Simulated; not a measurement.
Input:

Input:
```yaml
crystal:
  lattice:
    - [0.0, 2.7971472176, 2.7971472176]
    - [2.7971472176, 0.0, 2.7971472176]
    - [2.7971472176, 2.7971472176, 0.0]
  atoms:
    - { symbol: Re, position: [0.0, 0.0, 0.0] }
    - { symbol: Re, position: [0.25, 0.25, 0.25] }
kpoints:
  mp_grid: { grid: [13, 13, 13] }
  band_path:
    path:
      - [[0.0, 0.0, 0.0], [0.5, 0.0, 0.5], [0.625, 0.25, 0.625]]  # Γ-X-U
      - [[0.375, 0.375, 0.75], [0.0, 0.0, 0.0], [0.5, 0.5, 0.5], [0.5, 0.25, 0.75], [0.5, 0.0, 0.5]]  # K-Γ-L-W-X
    npoints: 18
basis: { xc_grid: 2 }
hamiltonian:
  xc: pbesol
  pseudopotentials: { kind: paw }
scf:
  n_extra_bands: 8
  convergence: { dr2_threshold: 0.0000000001 }
  occupations: { method: gaussian, width: 0.1 }
checkpoint: { write: metal.run }
output:
  forces: true
  stress: true
  eigenvalues: true
  cutoff_correction: 700 eV
  dos:
    e_range: [-15.0, 12.0]
    de: 0.05
    nscf_kmesh: { grid: [19, 19, 19] }
    projected: { site_lists: { cell: [Re] } }
```

Output (shortened):

```
Pseudopotential: Re, paw, valence charge 15
Functional definition: PBEsol
Crystal: 2 atoms, lattice volume = 43.770 Å³
Basis set: ecut = 420 eV, 869 PW (Γ), exchange–correlation on 54×54×54 points (8 copies of the dense FFT grid, shifted against one another)
Bands: 23, of which v1, the nominal top of the filled ones, is band 15 counted from 1 (14 counted from 0)
Symmetry: 48 space group operations
Space group: Fd-3m (ITA 227), of the structure as read, at distance tolerance 3.5e-5 Å
k-points: 84 of 2197
SCF iter   1: F=—  HF=-21470.874751 eV  |F-HF|=—  |Δ(HF+E_count)|=         —  Δρ=6.23e-3  dr2=7.35e-3  ethr=1.77e-3  ⟨swp⟩=5.1  Hψ=8559  notcnv=0  defer=69
preconditioner: auto → Kerker (q_TF=auto, 2.562 Å⁻¹)
SCF iter   2: F=—  HF=-21470.875233 eV  |F-HF|=—  |Δ(HF+E_count)|=   4.82e-4  Δρ=3.74e-3  dr2=3.23e-3  ethr=2.45e-5  ⟨swp⟩=1.8  Hψ=2789  notcnv=0  defer=73
SCF iter   3: F=—  HF=-21470.875442 eV  |F-HF|=—  |Δ(HF+E_count)|=   2.09e-4  Δρ=6.11e-4  dr2=1.75e-4  ethr=1.08e-5  ⟨swp⟩=1.0  Hψ=1739  notcnv=0  defer=73
SCF iter   4: F=—  HF=-21470.875443 eV  |F-HF|=—  |Δ(HF+E_count)|=   5.17e-7  Δρ=1.47e-4  dr2=1.56e-5  ethr=5.82e-7  ⟨swp⟩=1.7  Hψ=1931  notcnv=0  defer=73
SCF iter   5: F=—  HF=-21470.875449 eV  |F-HF|=—  |Δ(HF+E_count)|=   6.66e-6  Δρ=5.88e-5  dr2=9.90e-7  ethr=5.19e-8  ⟨swp⟩=2.0  Hψ=2288  notcnv=0  defer=73
SCF iter   6: F=—  HF=-21470.875450 eV  |F-HF|=—  |Δ(HF+E_count)|=   7.87e-7  Δρ=6.81e-6  dr2=1.34e-8  ethr=3.30e-9  ⟨swp⟩=2.3  Hψ=2332  notcnv=0  defer=73
SCF iter   7: F=—  HF=-21470.875450 eV  |F-HF|=—  |Δ(HF+E_count)|=   3.56e-9  Δρ=1.25e-6  dr2=3.70e-10  ethr=4.47e-11  ⟨swp⟩=2.3  Hψ=2485  notcnv=0  defer=73
SCF iter   8: F=-21470.875450 eV  HF=-21470.875450 eV  |F-HF|=3.64e-12  |Δ(HF+E_count)|=  2.69e-10  Δρ=1.62e-7  dr2=6.42e-12  ethr=1.00e-12  ⟨swp⟩=8.0  Hψ=7517  notcnv=0
SCF 1 converged in 8 iterations: F = -21470.875450 eV  dr2 = 6.42e-12
NSCF: frozen V_eff on 110 k-points
NSCF: frozen V_eff on 220 k-points
SCF converged after 8 iterations
Free energy (F): -21470.875450 eV
Harris-Foulkes:  -21470.875450 eV  (|F-HF|=3.64e-12)
Internal energy: -21470.868670 eV  (E = F + TS)
E sigma→0 (E₀):  -21470.872060 eV
Entropy (-TS):   -0.006780 eV (-3.390 meV/atom)
Estimated correction to a cutoff of 700 eV: -0.006140 eV
Fermi energy:    14.301503 eV
--- Per-component energies (eV) ---
  E_band       = -417.569476
  E_kinetic    = 1078.310240
  E_local      = -2646.351731  (includes V_loc(G=0)·N_el)
  E_nonlocal   = 109.824097
  E_hartree    = 968.531152
  E_xc         = -797.606139
  E_vxc        = -601.799563  (∫ρ·V_xc dr)
  E_paw        = -17064.293394  (= ΣΔE_a)
  E_vpaw       = -294.614615  (= ΣTr[D̂ρ^β])
  E_aug_tail   = -0.000149  (compensation charges beyond the density's cutoff)
  E_ewald      = -3119.749269
  E_core_change = 0.466523  (= ΣΔE_core)
  E_smearing   = -0.006780  (= −TS)
  E_closure    = 0.000000  (closes the sum)
  Σ components = -21470.875450   (vs F -21470.875450, Δ=0.00e0)
  [band-id]    e_kinetic+e_local+e_nonlocal+2·e_hartree+e_vxc+e_vpaw+e_augmentation_tail = -417.569418   (vs E_band -417.569476, Δ=5.85e-5)
--- Forces (eV/Å), atoms counted from 1 ---
  atom   1  Re     0.00000000     0.00000000     0.00000000
  atom   2  Re     0.00000000     0.00000000     0.00000000
  max |Σ_I F_I| component: 3.70e-17 eV/Å
--- Stress (GPa, compression-positive) ---
        0.000069       0.000000       0.000000
        0.000000       0.000069       0.000000
        0.000000       0.000000       0.000069
  P = ⅓ Tr σ = 0.0001 GPa (0.001 kbar)
--- Band table (eV; the first three rows and the last of 84) ---
  k-point 0: bands = ["-65.1317", "-64.7657", "-27.4139", "-27.4139", "-27.4139", "-26.3999", "-26.3999", "-26.3999", "7.3713", "11.2314", "11.2314", "12.0683", "12.0683", "12.0683", "15.0128", "15.0128", "15.0128", "18.6213", "18.6213", "25.4860", "25.7034", …
  k-point 1: bands = ["-65.1277", "-64.7697", "-27.4208", "-27.4208", "-27.4126", "-26.4018", "-26.3925", "-26.3925", "7.4835", "11.1690", "11.1690", "12.0496", "12.1800", "12.1800", "14.8491", "14.9923", "14.9923", "18.6058", "18.6058", "25.1476", "25.8505", …
  k-point 2: bands = ["-65.1164", "-64.7814", "-27.4396", "-27.4396", "-27.4091", "-26.4067", "-26.3723", "-26.3723", "7.8095", "11.0731", "11.0731", "12.0012", "12.3886", "12.3886", "14.4283", "14.9718", "14.9718", "18.5521", "18.5521", "24.5896", "25.2517", …
  k-point 83: bands = ["-64.9667", "-64.9337", "-27.6440", "-27.6251", "-26.9766", "-26.8493", "-26.1762", "-26.1585", "10.3351", "10.3728", "11.6210", "11.8154", "13.2119", "13.3502", "13.4592", "14.0211", "17.8000", "18.0241", "18.5489", "18.7425", …
```

Cost: very roughly 14 core-seconds on shared cores.

The start of the workflow was typed in or built on a structure type; neither database checked (COD, Materials Project) lists it. It is not the phase usual at ambient conditions (space group No. 194). The cell was relaxed with PBEsol under the symmetry of its start. At this level the phase is mechanically unstable. The run is not spin-polarised. Scalar-relativistic: spin–orbit coupling is off unless named, which matters more the heavier the elements.

Potentials: the later of the program's two PAW sets.

The program is a plane-wave DFT code.
